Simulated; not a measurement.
# Property card for ZrO2

ZrO2:
```xyz
24
Lattice="5.0986 0.0000 0.0000 0.0000 10.0903 0.0000 0.0000 0.0000 5.2700" Properties=species:S:1:pos:R:3 pbc="T T T"
Zr     3.8389     3.8792     5.0900
Zr     1.2597     6.2111     0.1800
Zr     3.8090     6.2111     2.4550
Zr     1.2896     3.8792     2.8150
Zr     1.2896     1.1660     0.1800
Zr     3.8090     8.9243     5.0900
Zr     1.2597     8.9243     2.8150
Zr     3.8389     1.1660     2.4550
O      3.2020     2.9229     3.2971
O      1.8966     7.1674     1.9729
O      4.4459     7.1674     0.6621
O      0.6527     2.9229     4.6078
O      0.6527     2.1223     1.9729
O      4.4459     7.9680     3.2971
O      1.8966     7.9680     4.6078
O      3.2020     2.1223     0.6621
O      5.0879     4.8211     1.3766
O      0.0107     5.2691     3.8933
O      2.5600     5.2691     4.0116
O      2.5386     4.8211     1.2584
O      2.5386     0.2240     3.8933
O      2.5600     9.8662     1.3766
O      0.0107     9.8662     1.2584
O      5.0879     0.2240     4.0116
```

Space group Pbca (No. 61); conventional cell a = 5.099 Å, b = 10.090 Å, c = 5.270 Å, α = β = γ = 90.00°.

Method: DFT-r²SCAN with PAW potentials. Structure relaxed to zero pressure with the same functional. Other levels are named where they apply.

**Cell and energy**

```yaml
volume_per_atom: 11.30 Å³
density: 6.04 g/cm³
Formation energy from the elements (no fitted shifts): -3.70 eV/atom
```

**Electronic structure**

```yaml
band_gap: 4.28 eV (indirect)
valence_band_maximum: on the Γ–Z line, 18 % of the way from Γ (k = 0.000, 0.000, -0.089 in fractions of the reciprocal vectors)
conduction_band_minimum: off the standard path, at k = (0.385, 0.000, -0.135) in fractions of the reciprocal vectors
smallest_direct_gap_on_the_standard_path: 4.42 eV
electron_effective_mass: 0.91, 1.1, 11 mₑ (principal values)
Electron effective mass with spin–orbit coupling: 0.92, 1.1, 11 mₑ (principal values)
hole_effective_mass: 1.1, 3.1, 3.4 mₑ (principal values)
Hole effective mass with spin–orbit coupling: 1.2, 3.0, 3.4 mₑ (principal values)
HSE06 gap on the r²SCAN cell: 5.39 eV
Gap with spin–orbit coupling: 4.28 eV
```

**Mechanics**

```yaml
Bulk modulus (Birch–Murnaghan fit): 217 GPa
Pressure derivative B′: 3.0
Elastic constants (relaxed ions, GPa): C11 = 372, C22 = 366, C33 = 432, C12 = 131, C13 = 132, C23 = 168, C44 = 126, C55 = 98.7, C66 = 93.3
mechanical_stability: stable (all eigenvalues of C positive)
hill_bulk_and_shear_moduli: 225 and 112 GPa
Young's modulus: 288 GPa
Poisson's ratio: 0.29
debye_temperature_from_the_elastic_constants: 637 K
```

**Charges**

```yaml
bader_charges: Zr +2.69, O -1.35 to -1.34 e
```

The workflow started from a Materials Project entry (that database holds measured and hypothetical structures alike); the Crystallography Open Database copy checked does not list it. It is not the phase usual at ambient conditions (space group No. 14). The r²SCAN relaxation kept the symmetry of its start; its stability against distortions is not shown here. The run is not spin-polarised. The references are the lowest solids computed at this level, not always the standard phases (solids in place of the gases). Spin–orbit coupling is left out wherever it is not named.

Potentials: the earlier of the program's two PAW sets. The files were generated under PBE; for other functionals the program regenerates the frozen cores, and for LDA and PBEsol the local potential too.
